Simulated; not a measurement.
A starting guess for Re₂B:

```xyz
6
Lattice="4.0736 0.0000 0.0000 -2.0368 3.5279 0.0000 0.0000 0.0000 4.9913" Properties=species:S:1:pos:R:3 pbc="T T T"
B      0.0000     2.3519     1.2478
B      2.0368     1.1760     3.7435
Re     0.0000     0.0000     0.0000
Re     0.0000     0.0000     2.4957
Re     0.0000     2.3519     3.7435
Re     2.0368     1.1760     1.2478
```

Problem. What pressure does plane-wave PAW PBEsol find here?

Solution. 1.5 GPa.

Problem. Cell and atoms are relaxed under the start's symmetry. What changes?

Solution. The volume grows by 0.7 % and the energy changes by -9 meV/atom; space group P6_3/mmc. Structure at the end of this first relaxation, on a coarse k-mesh:
```xyz
6
Lattice="4.1482 0.0000 0.0000 -2.0741 3.5924 0.0000 0.0000 0.0000 4.8475" Properties=species:S:1:pos:R:3 pbc="T T T"
B      0.0000     2.3950     1.2119
B      2.0741     1.1975     3.6356
Re     0.0000     0.0000     0.0000
Re     0.0000     0.0000     2.4237
Re     0.0000     2.3950     3.6356
Re     2.0741     1.1975     1.2119
```

The cell is a constructed one: a structure type filled with these elements; neither database checked (COD, Materials Project) lists it. Whether it is the stable phase at ambient conditions was not checked. The PBEsol relaxation kept the symmetry of its start; whether a distortion lowers the energy is not shown. The run is not spin-polarised. Scalar-relativistic: spin–orbit coupling is off unless named, which matters more the heavier the elements.

Potentials: the earlier of the program's two PAW sets. The files were generated under PBE; for other functionals the program regenerates the frozen cores, and for LDA and PBEsol the local potential too.
